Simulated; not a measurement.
In the unnamed program at the PBE level (PAW), ScS in the rock salt structure (Fm-3m) relaxes to a = 5.217 Å. Sc has 6 nearest neighbours from 2.61 Å (octahedral); S has 6 nearest neighbours from 2.61 Å (octahedral). Its formation energy from the elements is -1887 meV/atom, with no fitted shifts.

Electronic character: metallic (no gap).

The bulk modulus is 99.4 GPa.

The workflow started from an entry of the Crystallography Open Database (COD). Its standing as an ambient phase is unchecked. The PBE relaxation kept the symmetry of its start; whether a distortion lowers the energy is not shown. No spin polarisation was allowed. With an odd number of electrons in the cell and no spin polarisation, the count alone makes it a metal. The references are the lowest solids computed at this level, not always the standard phases.

Potentials: the later of the program's two PAW sets.
